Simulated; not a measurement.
A starting guess for SrTiO₃:

```
CELL_PARAMETERS angstrom
      3.86579     0.00000     0.00000
      0.00000     3.86579     0.00000
      0.00000     0.00000     3.86579
ATOMIC_POSITIONS crystal
  Sr 0.00000 0.00000 0.00000
  Ti 0.50000 0.50000 0.50000
  O  0.00000 0.50000 0.50000
  O  0.50000 0.50000 0.00000
  O  0.50000 0.00000 0.50000
```

Q: What pressure does DFT-r²SCAN with PAW potentials find here?

A: 6.4 GPa.

Q: Cell and atoms are relaxed under the start's symmetry. What changes?

A: The volume grows by 3.2 % and the energy changes by -7 meV/atom; space group Pm-3m. Structure at the end of this first relaxation, on a coarse k-mesh:
```
CELL_PARAMETERS angstrom
      3.90683     0.00000     0.00000
      0.00000     3.90683     0.00000
      0.00000     0.00000     3.90683
ATOMIC_POSITIONS crystal
  Sr 0.00000 0.00000 0.00000
  Ti 0.50000 0.50000 0.50000
  O  0.00000 0.50000 0.50000
  O  0.50000 0.50000 0.00000
  O  0.50000 0.00000 0.50000
```

The r²SCAN relaxation kept the symmetry of its start. The run is not spin-polarised.

Potentials: the later of the program's two PAW sets.
